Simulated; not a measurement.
A run. Input:

Input:
```yaml
crystal:
  lattice:
    - [3.2018173358, 0.0, 0.0]
    - [0.0, 3.2018173358, 0.0]
    - [0.0, 0.0, 3.2018173358]
  atoms:
    - { symbol: Cu, position: [0.0, 0.0, 0.0] }
    - { symbol: Cl, position: [0.5, 0.5, 0.5] }
kpoints:
  mp_grid: { grid: [13, 13, 13] }
basis: { xc_grid: 2 }
hamiltonian:
  xc: pbe
  pseudopotentials: { kind: paw }
scf:
  occupations: { method: gaussian, width: 0.05 }
relax:
  f_tol: 0.01
  max_steps: 60
  cell: { stress_tol: 0.015 }
output: { eigenvalues: true }
```

Output (shortened):

```
Pseudopotential: Cu, paw, valence charge 19
Pseudopotential: Cl, paw, valence charge 7
Functional definition: PBE
Crystal: 2 atoms, lattice volume = 32.824 Å³
Basis set: ecut = 420 eV, 619 PW (Γ), exchange–correlation on 48×48×48 points (8 copies of the dense FFT grid, shifted against one another)
Bands: 17, of which v1, the nominal top of the filled ones, is band 13 counted from 1 (12 counted from 0)
Symmetry: 48 space group operations
Space group: Pm-3m (ITA 221), of the structure as read, at distance tolerance 3.2e-5 Å
k-points: 84 of 2197
SCF iter   1: F=—  HF=-7704.559065 eV  |F-HF|=—  |Δ(HF+E_count)|=         —  Δρ=8.53e-3  dr2=1.45e-2  ethr=1.77e-3  ⟨swp⟩=5.4  Hψ=6582  notcnv=0
preconditioner: auto → none
SCF iter   2: F=—  HF=-7704.556591 eV  |F-HF|=—  |Δ(HF+E_count)|=   2.47e-3  Δρ=1.65e-3  dr2=2.00e-4  ethr=5.59e-5  ⟨swp⟩=2.0  Hψ=2762  notcnv=0
SCF iter   3: F=—  HF=-7704.556289 eV  |F-HF|=—  |Δ(HF+E_count)|=   3.01e-4  Δρ=1.16e-3  dr2=2.36e-4  ethr=7.68e-7  ⟨swp⟩=2.0  Hψ=2522  notcnv=0
SCF iter   4: F=—  HF=-7704.556232 eV  |F-HF|=—  |Δ(HF+E_count)|=   5.75e-5  Δρ=8.22e-5  dr2=6.11e-7  ethr=7.68e-7  ⟨swp⟩=2.0  Hψ=1821  notcnv=0
SCF iter   5: F=—  HF=-7704.556233 eV  |F-HF|=—  |Δ(HF+E_count)|=   8.33e-7  Δρ=1.09e-5  dr2=2.05e-8  ethr=2.35e-9  ⟨swp⟩=2.1  Hψ=1856  notcnv=0
SCF iter   6: F=-7704.556233 eV  HF=-7704.556233 eV  |F-HF|=1.21e-10  |Δ(HF+E_count)|=  2.85e-10  Δρ=7.92e-7  dr2=9.16e-11  ethr=7.88e-11  ⟨swp⟩=2.0  Hψ=4291  notcnv=0
the last iteration of the SCF fills more bands at one k-point than at another …
SCF 1 converged in 6 iterations: F = -7704.556233 eV  dr2 = 9.16e-11
relax step   1: F+E_penalty+E_count = -7704.55623266 eV  Δ(F+E_penalty+E_count) = +0.000e0 eV  max|allowed force component| = 0.0 eV/Å  Δτ_max = 0.0000 Å  P = -0.062 GPa  Ω = 32.824 Å³  (6 SCF iters, dr2 threshold 1.00e-7 eV, accepted)
Crystal: 2 atoms, lattice volume = 32.794 Å³
iter 1 solved again at ethr=1.23e-9 eV; its pass at ethr=3.10e-3 eV (dr2=3.20e-7 eV) is discarded
SCF iter   1: F=—  HF=-7704.556256 eV  |F-HF|=—  |Δ(HF+E_count)|=         —  Δρ=2.67e-5  dr2=3.58e-7  ethr=1.23e-9  ⟨swp⟩=2.0  Hψ=8165  notcnv=0
preconditioner: auto → none
SCF iter   2: F=—  HF=-7704.556251 eV  |F-HF|=—  |Δ(HF+E_count)|=   4.65e-6  Δρ=1.48e-5  dr2=4.86e-8  ethr=1.23e-9  ⟨swp⟩=2.5  Hψ=2062  notcnv=0
iter 3 did not close the SCF: its close was put off for the readings that it lacked (scf_convergence_deferred on its scf_iter line)
SCF iter   3: F=-7704.556251 eV  HF=-7704.556251 eV  |F-HF|=7.27e-9  |Δ(HF+E_count)|=   7.82e-9  Δρ=3.48e-6  dr2=2.90e-9  ethr=1.87e-10  ⟨swp⟩=2.1  Hψ=1912  notcnv=0
iter 4 did not close the SCF: its close was put off for the readings that it lacked (scf_convergence_deferred on its scf_iter line)
SCF iter   4: F=-7704.556251 eV  HF=-7704.556251 eV  |F-HF|=1.37e-9  |Δ(HF+E_count)|=   1.01e-9  Δρ=2.78e-6  dr2=1.33e-9  ethr=1.11e-11  ⟨swp⟩=2.0  Hψ=2520  notcnv=0
iter 5 did not close the SCF: its close was put off for the readings that it lacked (scf_convergence_deferred on its scf_iter line)
SCF iter   5: F=-7704.556251 eV  HF=-7704.556251 eV  |F-HF|=8.55e-11  |Δ(HF+E_count)|=  2.51e-10  Δρ=6.60e-7  dr2=8.04e-11  ethr=5.10e-12  ⟨swp⟩=2.0  Hψ=1847  notcnv=0
SCF iter   6: F=-7704.556251 eV  HF=-7704.556251 eV  |F-HF|=9.09e-13  |Δ(HF+E_count)|=  1.36e-11  Δρ=8.50e-8  dr2=1.35e-12  ethr=1.00e-12  ⟨swp⟩=2.0  Hψ=3515  notcnv=0
the last iteration of the SCF fills more bands at one k-point than at another …
SCF 2 converged in 6 iterations: F = -7704.556251 eV  dr2 = 1.35e-12
relax step   2: F+E_penalty+E_count = -7704.55625103 eV  Δ(F+E_penalty+E_count) = -1.837e-5 eV  max|allowed force component| = 0.0 eV/Å  Δτ_max = 0.0000 Å  P = -0.010 GPa  Ω = 32.794 Å³  energy of the carried Pulay correction = +1.172e-5 eV  (6 SCF iters, dr2 …
Crystal: 2 atoms, lattice volume = 32.794 Å³
iter 1 solved again at ethr=2.94e-8 eV; its pass at ethr=3.10e-3 eV (dr2=7.64e-6 eV) is discarded
SCF iter   1: F=—  HF=-7704.556239 eV  |F-HF|=—  |Δ(HF+E_count)|=         —  Δρ=2.43e-6  dr2=2.96e-10  ethr=2.94e-8  ⟨swp⟩=3.0  Hψ=10589  notcnv=0
preconditioner: auto → none
SCF iter   2: F=—  HF=-7704.556235 eV  |F-HF|=—  |Δ(HF+E_count)|=   3.87e-6  Δρ=1.76e-6  dr2=4.75e-10  ethr=1.14e-12  ⟨swp⟩=3.1  Hψ=3204  notcnv=0
SCF iter   3: F=—  HF=-7704.556235 eV  |F-HF|=—  |Δ(HF+E_count)|=  1.70e-10  Δρ=6.74e-7  dr2=5.68e-11  ethr=1.14e-12  ⟨swp⟩=2.1  Hψ=2106  notcnv=0
iter 4 did not close the SCF: its close was put off for the readings that it lacked (scf_convergence_deferred on its scf_iter line)
SCF iter   4: F=-7704.556235 eV  HF=-7704.556235 eV  |F-HF|=3.64e-12  |Δ(HF+E_count)|=  2.36e-11  Δρ=6.69e-8  dr2=3.61e-13  ethr=1.00e-12  ⟨swp⟩=2.0  Hψ=1848  notcnv=0
iter 5 did not close the SCF: its close was put off for the readings that it lacked (scf_convergence_deferred on its scf_iter line)
SCF iter   5: F=-7704.556235 eV  HF=-7704.556235 eV  |F-HF|=2.73e-12  |Δ(HF+E_count)|=  9.09e-13  Δρ=2.93e-8  dr2=7.49e-14  ethr=1.00e-12  ⟨swp⟩=1.0  Hψ=1428  notcnv=0
iter 6 did not close the SCF: its close was put off for the readings that it lacked (scf_convergence_deferred on its scf_iter line)
SCF iter   6: F=-7704.556235 eV  HF=-7704.556235 eV  |F-HF|=0.00e0  |Δ(HF+E_count)|=  1.82e-12  Δρ=5.63e-9  dr2=2.47e-15  ethr=1.00e-12  ⟨swp⟩=1.0  Hψ=1428  notcnv=0
iter 7 did not close the SCF: its close was put off for the readings that it lacked (scf_convergence_deferred on its scf_iter line)
SCF iter   7: F=-7704.556235 eV  HF=-7704.556235 eV  |F-HF|=1.82e-12  |Δ(HF+E_count)|=    0.00e0  Δρ=1.35e-9  dr2=1.68e-16  ethr=1.00e-12  ⟨swp⟩=1.0  Hψ=1428  notcnv=0
SCF iter   8: F=-7704.556235 eV  HF=-7704.556235 eV  |F-HF|=2.73e-12  |Δ(HF+E_count)|=  9.09e-13  Δρ=4.51e-10  dr2=1.07e-17  ethr=1.00e-12  ⟨swp⟩=1.3  Hψ=3234  notcnv=0
the last iteration of the SCF fills more bands at one k-point than at another …
SCF 3 converged in 8 iterations: F = -7704.556235 eV  dr2 = 1.07e-17
relax step   3: F+E_penalty+E_count = -7704.55623540 eV  Δ(F+E_penalty+E_count) = +1.563e-5 eV  max|allowed force component| = 0.0 eV/Å  Δτ_max = 0.0000 Å  P = -0.009 GPa  Ω = 32.794 Å³  stress off target by 9.36e-3 GPa  SCF on the basis re-selected at this …
basis re-selected at this cell: Δ(F+E_penalty+E_count) = +1.563e-5 eV, ΔP = +0.001 GPa vs the last step
the relaxation is at rest under the 48 symmetry operations that the run kept from its start: a minimum is not shown …
SCF converged after 8 iterations
Stability not checked: this state was not tested for a lower state beside it, because too few of the mixer's solves of this state at the end of the SCF gave a …
Free energy (F): -7704.556235 eV
Harris-Foulkes:  -7704.556235 eV  (|F-HF|=2.73e-12)
Internal energy: -7704.556147 eV  (E = F + TS)
E sigma→0 (E₀):  -7704.556191 eV
Entropy (-TS):   -0.000088 eV (-0.044 meV/atom)
Fermi energy:    9.379886 eV
--- Per-component energies (eV) ---
  E_band       = -451.970076
  E_kinetic    = 461.435975
  E_local      = -5314.912558  (includes V_loc(G=0)·N_el)
  E_nonlocal   = 441.067320
  E_hartree    = 2339.265264
  E_xc         = -193.145893
  E_vxc        = -232.886691  (∫ρ·V_xc dr)
  E_paw        = -2341.805013  (= ΣΔE_a)
  E_vpaw       = -485.205017  (= ΣTr[D̂ρ^β])
  E_aug_tail   = 0.000367  (compensation charges beyond the density's cutoff)
  E_ewald      = -3096.461609
  E_smearing   = -0.000088  (= −TS)
  E_closure    =  0.000000  (closes the sum)
  Σ components = -7704.556235   (vs F -7704.556235, Δ=0.00e0)
  [band-id]    e_kinetic+e_local+e_nonlocal+2·e_hartree+e_vxc+e_vpaw+e_augmentation_tail = -451.970076   (vs E_band -451.970076, Δ=2.44e-8)
--- Forces (eV/Å), atoms counted from 1 ---
  atom   1  Cu     0.00000000     0.00000000     0.00000000
  atom   2  Cl     0.00000000     0.00000000     0.00000000
  max |Σ_I F_I| component: 0.0 eV/Å
--- Stress (GPa, compression-positive) ---
       -0.009359       0.000000       0.000000
        0.000000      -0.009359       0.000000
        0.000000       0.000000      -0.009359
  P = ⅓ Tr σ = -0.0094 GPa (-0.094 kbar)
--- Band table (eV; the first three rows and the last of 84) ---
  k-point 0: bands = ["-101.3803", "-58.8119", "-58.8119", "-58.8119", "-7.0350", "6.7814", "6.7814", "6.7814", "7.6879", "7.6879", "8.4934", "8.4934", "8.4934", "9.2008", "17.1991", "17.1991", "22.7111"]
  k-point 1: bands = ["-101.3804", "-58.8121", "-58.8119", "-58.8119", "-6.9980", "6.2521", "6.7665", "6.7665", "7.6986", "7.8113", "8.4961", "8.5382", "8.5382", "9.5845", "17.2296", "17.3233", "22.1663"]
  k-point 2: bands = ["-101.3804", "-58.8126", "-58.8118", "-58.8118", "-6.8923", "5.2870", "6.7276", "6.7276", "7.7286", "7.9862", "8.5034", "8.6628", "8.6628", "10.3251", "17.3190", "17.5289", "21.1647"]
  k-point 83: bands = ["-101.3800", "-58.8145", "-58.8145", "-58.8145", "-5.1840", "4.3328", "4.3328", "4.3425", "8.7056", "8.7056", "9.1801", "9.2812", "9.2812", "12.4154", "12.6881", "12.6881", "15.2512"]
--- Relaxed structure (2 steps of the walk, 2 accepted, 1 SCFs on fresh bases) ---
  F+E_penalty+E_count = -7704.55623540 eV   max|allowed force component| = 0.0 eV/Å   (the final SCF, on the basis selected at the relaxed cell)
  cell:  # Å, volume = 32.7943 Å³
    - [3.200855415744762, 0.0, 0.0]
    - [0.0, 3.200855415744762, 0.0]
    - [0.0, 0.0, 3.200855415744762]
  atoms:
    - { symbol: Cu, position: [0.0, 0.0, 0.0] }
    - { symbol: Cl, position: [0.5, 0.5, 0.5] }
```

Cost: around 8 core-seconds (rough) on shared cores.

The start of the workflow was typed in or built on a structure type; neither database checked (COD, Materials Project) lists it. It is not the phase usual at ambient conditions (space group No. 216). The cell was relaxed with PBE under the symmetry of its start; its stability against distortions is not shown here. No spin polarisation was allowed.

Potentials: the later of the program's two PAW sets.

The program is a plane-wave DFT code.
